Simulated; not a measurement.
Consider the following.

TiSe2:
```yaml
crystal:
  lattice:
    - [3.54189, 0.00000, 0.00000]
    - [-1.77095, 3.06737, 0.00000]
    - [0.00000, 0.00000, 6.71378]
  atoms:
    - { symbol: Se, position: [0.33333, 0.66667, 0.23046] }
    - { symbol: Se, position: [0.66667, 0.33333, 0.76954] }
    - { symbol: Ti, position: [0.00000, 0.00000, 0.00000] }
```

This is the PBE-relaxed structure.

**Question.** All from PBE in a plane-wave PAW code, unless another level is named. Predict the electronic character.

**Answer.** metallic (no gap).

**Question.** And the formation energy from the elements (no fitted shifts)?

**Answer.** -1.12 eV/atom.

**Question.** Next, the density of states at the Fermi level?

**Answer.** 0.29 states/eV per atom (mean over ±0.08 eV).

Space group P-3m1 (CdI2 type). The PBE relaxation kept the symmetry of its start. The run is not spin-polarised. A crystal of weakly bound layers computed without a dispersion correction: the cell and the soft elastic constants depend strongly on that. The references are the lowest solids computed at this level, not always the standard phases. Scalar-relativistic: spin–orbit coupling is off unless named, which matters more the heavier the elements.

Potentials: the later of the program's two PAW sets.
